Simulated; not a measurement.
Crystals of one structure type (zinc blende) and one family of elements, relaxed and computed with DFT-LDA with PAW potentials.

```json
[
 {"crystal": "AlP", "gap (eV)": "1.42", "ε∞": "8.33"},
 {"crystal": "GaN", "gap (eV)": "1.96", "ε∞": "?"},
 {"crystal": "AlN", "gap (eV)": "3.25", "ε∞": "4.54"},
 {"crystal": "BN", "gap (eV)": "4.39", "ε∞": "4.57"}
]
```

### Question
Fit a straight line to ln ε∞ against ln E_g and predict the withheld value.

### Answer
Least squares on the 3 shown rows: ln ε∞ = -0.57 × ln E_g + (2.289), with a scatter of 8 %. For GaN this gives 6.72. The run itself gave 5.77, further off than the scatter of the fitted rows. With two parameters fitted to three points, that scatter understates the uncertainty of a prediction, so the miss doesn't show that GaN is a special case.

All cells were relaxed under the symmetry of their starts (and spin orders); stability against distortions was not tested throughout. Scalar-relativistic: spin–orbit coupling is off unless named, which matters more the heavier the elements.

Potentials: the later of the program's two PAW sets.
